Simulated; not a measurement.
BrSi:
```xyz
4
Lattice="3.9213 0.0000 0.0000 -1.9607 3.3959 0.0000 0.0000 0.0000 37.0000" Properties=species:S:1:pos:R:3 pbc="T T F"
Si     0.0000     2.2640    18.1423
Si     1.9607     1.1320    18.8577
Br     0.0000     2.2640    15.9118
Br     1.9607     1.1320    21.0882
```
Free-standing layer in the xy plane with vacuum along z and no interaction between images.

Relaxed with r²SCAN+D4. Special points in fractions of this cell's reciprocal vectors: Γ (0.000, 0.000, 0.000); M (0.500, 0.000, 0.000); K (0.333, 0.333, 0.000).

Problem. List the band energies nearest the valence-band maximum at these points for r²SCAN+D4 in a plane-wave PAW code.

Solution. In eV from the valence-band maximum; about four levels below and three above (degenerate sets whole), none deeper than 8.9 eV; points with the same levels are listed once.

| k | below | above |
|---|---|---|
| Γ | -1.69 -1.69 0.00 0.00 | 1.50 3.25 3.61 3.61 |
| M | -3.05 -2.78 -2.09 -0.84 | 1.70 3.51 3.82 |
| K | -3.07 -2.51 -2.51 -1.96 | 3.97 3.97 4.97 |

Space group P-3m1 (capped honeycomb (chair)-type). The layer was typed in or built on a layer type; whether it exists free-standing was not checked. The r²SCAN+D4 relaxation kept the symmetry of its start; whether a distortion lowers the energy is not shown. Spin–orbit coupling is left out wherever it is not named.

Potentials: the later of the program's two PAW sets.
